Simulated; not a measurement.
Given:

ZnO (rock salt, Fm-3m), a = b = c = 4.3299 Å, α = β = γ = 90.00°; the cell used has 2 atoms.

This is the PBE-relaxed structure.

Question: All from PBE in a plane-wave PAW code, unless another level is named. Give the band gap.

Answer: 0.75 eV (indirect).

Question: Give the HSE06 gap on the PBE cell.

Answer: 2.49 eV.

Question: Give the valence-band maximum.

Answer: at L.

Question: And the weight of the valence-edge state by species (Voronoi cells)?

Answer: O 73 %, Zn 27 %.

Question: What about the conduction-band minimum?

Answer: at Γ.

This is a known high-pressure phase of the composition, computed here at zero pressure and temperature. Symmetry was held in the PBE relaxation; phonons on a q-mesh show no instability.

Potentials: the later of the program's two PAW sets.
